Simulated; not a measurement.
A run. Input:

Input:
```yaml
crystal:
  lattice:
    - [2.8904752879, 0.0, 0.0]
    - [-1.445237644, 2.5032250284, 0.0]
    - [0.0, 0.0, 22.5792071562]
  atoms:
    - { symbol: Al, position: [0.3333333333, 0.6666666667, 0.25] }
    - { symbol: Al, position: [0.6666666667, 0.3333333333, 0.75] }
    - { symbol: V, position: [0.0, 0.0, 0.8456143524] }
    - { symbol: V, position: [0.0, 0.0, 0.1543856476] }
    - { symbol: V, position: [0.0, 0.0, 0.3456143524] }
    - { symbol: V, position: [0.0, 0.0, 0.6543856476] }
    - { symbol: V, position: [0.6666666667, 0.3333333333, 0.9456525955] }
    - { symbol: V, position: [0.3333333333, 0.6666666667, 0.0543474045] }
    - { symbol: V, position: [0.3333333333, 0.6666666667, 0.4456525955] }
    - { symbol: V, position: [0.6666666667, 0.3333333333, 0.5543474045] }
    - { symbol: C, position: [0.6666666667, 0.3333333333, 0.3924519733] }
    - { symbol: C, position: [0.3333333333, 0.6666666667, 0.6075480267] }
    - { symbol: C, position: [0.3333333333, 0.6666666667, 0.8924519733] }
    - { symbol: C, position: [0.6666666667, 0.3333333333, 0.1075480267] }
    - { symbol: C, position: [0.0, 0.0, 0.5] }
    - { symbol: C, position: [0.0, 0.0, 0.0] }
kpoints:
  mp_grid: { grid: [16, 16, 2] }
basis: { xc_grid: 2 }
hamiltonian:
  xc: pbesol
  pseudopotentials: { kind: paw }
scf:
  occupations: { method: gaussian, width: 0.05 }
relax:
  f_tol: 0.002
  max_steps: 60
  cell: { stress_tol: 0.03 }
output: { eigenvalues: true }
```

Output (shortened):

```
Pseudopotential: Al, paw, valence charge 3
Pseudopotential: V, paw, valence charge 13
Pseudopotential: C, paw, valence charge 4
Functional definition: PBEsol
Crystal: 16 atoms, lattice volume = 163.372 Å³
Basis set: ecut = 420 eV, 3219 PW (Γ), exchange–correlation on 40×40×320 points (8 copies of the dense FFT grid, shifted against one another)
Bands: 83, of which v1, the nominal top of the filled ones, is band 67 counted from 1 (66 counted from 0)
Symmetry: 24 space group operations
Space group: P63/mmc (ITA 194), of the structure as read, at distance tolerance 5.5e-5 Å
k-points: 60 of 512
SCF 1 converged in 8 iterations: F = -25621.045525 eV  dr2 = 4.07e-8
relax step   1: F+E_penalty+E_count = -25621.04552520 eV  Δ(F+E_penalty+E_count) = +0.000e0 eV  max|allowed force component| = 9.149e-3 eV/Å  Δτ_max = 0.0000 Å  P = -0.027 GPa  Ω = 163.372 Å³  (8 SCF iters, dr2 threshold 1.00e-7 eV, accepted)
Crystal: 16 atoms, lattice volume = 163.347 Å³
SCF 2 converged in 7 iterations: F = -25621.045575 eV  dr2 = 3.60e-10
relax step   2: F+E_penalty+E_count = -25621.04557504 eV  Δ(F+E_penalty+E_count) = -4.984e-5 eV  max|allowed force component| = 3.728e-3 eV/Å  Δτ_max = 0.0004 Å  P = -0.002 GPa  Ω = 163.347 Å³  energy of the carried Pulay correction = +4.114e-5 eV  (7 SCF …
Crystal: 16 atoms, lattice volume = 163.349 Å³
SCF 3 converged in 6 iterations: F = -25621.045574 eV  dr2 = 3.10e-10
relax step   3: F+E_penalty+E_count = -25621.04557362 eV  Δ(F+E_penalty+E_count) = +1.424e-6 eV  max|allowed force component| = 1.578e-3 eV/Å  Δτ_max = 0.0001 Å  P = +0.000 GPa  Ω = 163.349 Å³  energy of the carried Pulay correction = +3.756e-5 eV  (6 SCF …
Crystal: 16 atoms, lattice volume = 163.349 Å³
SCF 4 converged in 8 iterations: F = -25621.045528 eV  dr2 = 1.61e-14
relax step   4: F+E_penalty+E_count = -25621.04552775 eV  Δ(F+E_penalty+E_count) = +4.587e-5 eV  max|allowed force component| = 1.588e-3 eV/Å  Δτ_max = 0.0000 Å  P =  0.000 GPa  Ω = 163.349 Å³  stress off target by 3.29e-3 GPa  SCF on the basis re-selected at …
SCF converged after 8 iterations
Stability not checked: this state was not tested for a lower state beside it, because too few of the mixer's solves of this state at the end of the SCF gave a …
Free energy (F): -25621.045528 eV
Harris-Foulkes:  -25621.045528 eV  (|F-HF|=3.64e-12)
Internal energy: -25621.037217 eV  (E = F + TS)
E sigma→0 (E₀):  -25621.041373 eV
Entropy (-TS):   -0.008310 eV (-0.519 meV/atom)
Fermi energy:    15.737288 eV
--- Per-component energies (eV) ---
  E_band       = -1111.641733
  E_kinetic    = 3294.751979
  E_local      = -13821.119563  (includes V_loc(G=0)·N_el)
  E_nonlocal   = -186.100493
  E_hartree    = 6485.812309
  E_xc         = -1416.410629
  E_vxc        = -1753.900205  (∫ρ·V_xc dr)
  E_paw        = -10165.901437  (= ΣΔE_a)
  E_vpaw       = -1616.899997  (= ΣTr[D̂ρ^β])
  E_aug_tail   = 0.001928  (compensation charges beyond the density's cutoff)
  E_ewald      = -9813.433626
  E_core_change = 1.362314  (= ΣΔE_core)
  E_smearing   = -0.008310  (= −TS)
  E_closure    =  0.000000  (closes the sum)
  Σ components = -25621.045528   (vs F -25621.045528, Δ=0.00e0)
--- Forces (eV/Å), atoms counted from 1 ---
  atom   1  Al     0.00000000     0.00000000     0.00000000
  atom   2  Al     0.00000000     0.00000000     0.00000000
  atom   3  V      0.00000000     0.00000000     0.00006192
  atom   4  V      0.00000000     0.00000000    -0.00006192
  atom   5  V      0.00000000     0.00000000     0.00006192
  atom   6  V      0.00000000     0.00000000    -0.00006192
  atom   7  V      0.00000000     0.00000000    -0.00158751
  atom   8  V      0.00000000     0.00000000     0.00158751
  atom   9  V      0.00000000     0.00000000    -0.00158751
  atom  10  V      0.00000000     0.00000000     0.00158751
  atom  11  C      0.00000000     0.00000000     0.00131223
  atom  12  C      0.00000000     0.00000000    -0.00131223
  atom  13  C      0.00000000     0.00000000     0.00131223
  atom  14  C      0.00000000     0.00000000    -0.00131223
  atom  15  C      0.00000000     0.00000000     0.00000000
  atom  16  C      0.00000000     0.00000000     0.00000000
  max |Σ_I F_I| component: 1.18e-16 eV/Å
--- Stress (GPa, compression-positive) ---
        0.001601       0.000000       0.000000
        0.000000       0.001601       0.000000
        0.000000       0.000000      -0.003294
  P = ⅓ Tr σ =  0.0000 GPa ( 0.000 kbar)
--- Band table (eV; the first three rows and the last of 60) ---
  k-point 0: bands = ["-48.9382", "-48.9382", "-48.9086", "-48.9086", "-48.3676", "-48.3675", "-48.3675", "-48.3674", "-23.0759", "-23.0757", "-22.8813", "-22.8811", "-22.7265", "-22.7265", "-22.7265", "-22.7265", "-22.7083", "-22.7083", "-22.7083", …
  k-point 1: bands = ["-48.9382", "-48.9382", "-48.9086", "-48.9086", "-48.3675", "-48.3675", "-48.3674", "-48.3674", "-23.0758", "-23.0758", "-22.8812", "-22.8812", "-22.7265", "-22.7265", "-22.7265", "-22.7265", "-22.7083", "-22.7083", "-22.7083", …
  k-point 2: bands = ["-48.9359", "-48.9359", "-48.9067", "-48.9067", "-48.3656", "-48.3655", "-48.3655", "-48.3654", "-23.0707", "-23.0706", "-22.8811", "-22.8808", "-22.7409", "-22.7409", "-22.7310", "-22.7310", "-22.7244", "-22.7244", "-22.7109", …
  k-point 59: bands = ["-48.8619", "-48.8619", "-48.8595", "-48.8595", "-48.3087", "-48.3087", "-48.3087", "-48.3087", "-23.0506", "-23.0506", "-23.0302", "-23.0302", "-22.9985", "-22.9985", "-22.9591", "-22.9591", "-22.8579", "-22.8579", "-22.8414", …
--- Relaxed structure (3 steps of the walk, 3 accepted, 1 SCFs on fresh bases) ---
  F+E_penalty+E_count = -25621.04552775 eV   max|allowed force component| = 1.588e-3 eV/Å   (the final SCF, on the basis selected at the relaxed cell)
  cell:  # Å, volume = 163.3495 Å³
    - [2.8902410247105714, 2.8865121887822038e-11, 0.0]
    - [-1.445120512380284, 2.50302215044489, 0.0]
    - [0.0, 0.0, 22.579740829996446]
  atoms:
    - { symbol: Al, position: [0.3333333333333333, 0.6666666666666665, 0.24999999999999994] }
    - { symbol: Al, position: [0.6666666666666666, 0.3333333333333332, 0.75] }
    - { symbol: V, position: [0.0, 0.0, 0.8456018887034381] }
    - { symbol: V, position: [0.0, 0.0, 0.1543981112965617] }
    - { symbol: V, position: [0.0, 0.0, 0.3456018887034382] }
    - { symbol: V, position: [0.0, 0.0, 0.6543981112965616] }
    - { symbol: V, position: [0.6666666666666666, 0.3333333333333332, 0.9456345610026439] }
    - { symbol: V, position: [0.3333333333333333, 0.6666666666666665, 0.05436543899735611] }
    - { symbol: V, position: [0.3333333333333333, 0.6666666666666665, 0.4456345610026438] }
    - { symbol: V, position: [0.6666666666666666, 0.3333333333333332, 0.554365438997356] }
    - { symbol: C, position: [0.6666666666666666, 0.3333333333333332, 0.3924420917450632] }
    - { symbol: C, position: [0.3333333333333333, 0.6666666666666665, 0.6075579082549367] }
    - { symbol: C, position: [0.3333333333333333, 0.6666666666666665, 0.8924420917450631] }
    - { symbol: C, position: [0.6666666666666666, 0.3333333333333332, 0.1075579082549367] }
    - { symbol: C, position: [0.0, 0.0, 0.4999999999999999] }
    - { symbol: C, position: [0.0, 0.0, 0.0] }
```

Cost: around 4 core-minutes (rough) on shared cores.

Space group P6_3/mmc. The first step of the workflow began from a Materials Project structure, measured or hypothetical; the Crystallography Open Database copy checked does not list it. Whether it is the stable phase at ambient conditions was not checked. The cell was relaxed with PBEsol under the symmetry of its start; its stability against distortions is not shown here. The run is not spin-polarised.

Potentials: the later of the program's two PAW sets.

The program is a plane-wave DFT code.
